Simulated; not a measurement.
Data:

AlN:
```cif
data_Al4N4
_chemical_formula_sum 'Al4 N4'
_space_group_name_H-M_alt 'Fm-3m'
_space_group_IT_number 225
_space_group_name_Hall '-F 4 2 3'
_cell_length_a 4.07059
_cell_length_b 4.07059
_cell_length_c 4.07059
_cell_angle_alpha 90.000
_cell_angle_beta 90.000
_cell_angle_gamma 90.000
loop_
_atom_site_label
_atom_site_type_symbol
_atom_site_symmetry_multiplicity
_atom_site_Wyckoff_symbol
_atom_site_fract_x
_atom_site_fract_y
_atom_site_fract_z
_atom_site_occupancy
Al1 Al 4 a 0.00000 0.00000 0.00000 1
N1 N 4 b 0.50000 0.50000 0.50000 1
```
(The calculation used a cell of 2 atoms; values per cell refer to that cell.)

This is the PBE-relaxed structure.

Task: All from DFT-PBE with PAW potentials, unless another level is named. Estimate the static dielectric constant ε0 (ions relaxed, cell fixed)?

Result: 19.8.

Task: And the electronic dielectric constant ε∞ (DFPT)?

Result: 5.19.

This is a known high-pressure phase of the composition, computed here at zero pressure and temperature. The cell was relaxed with PBE under the symmetry of its start; phonons on a q-mesh show no instability. The volume moved by -32 % from the start of the relaxation, a tenorite-type cell that relaxed into rock salt.

Potentials: the later of the program's two PAW sets.
